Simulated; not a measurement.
Input:

LiCl:
Space group Fm-3m (No. 225); a = b = c = 5.1123 Å, α = β = γ = 90.00°

```csv
atom,site,symmetry,x,y,z
Li,4a,m-3m,0.0000,0.0000,0.0000
Cl,4b,m-3m,0.5000,0.5000,0.5000
```
(The calculation used a cell of 2 atoms; values per cell refer to that cell.)

This is the r²SCAN-relaxed structure.

Problem. All from the unnamed program at the r²SCAN level (PAW), unless another level is named. Predict the Bader charges.

Solution. Li +0.91, Cl -0.91 e.

The r²SCAN relaxation kept the symmetry of its start.

Potentials: the later of the program's two PAW sets.
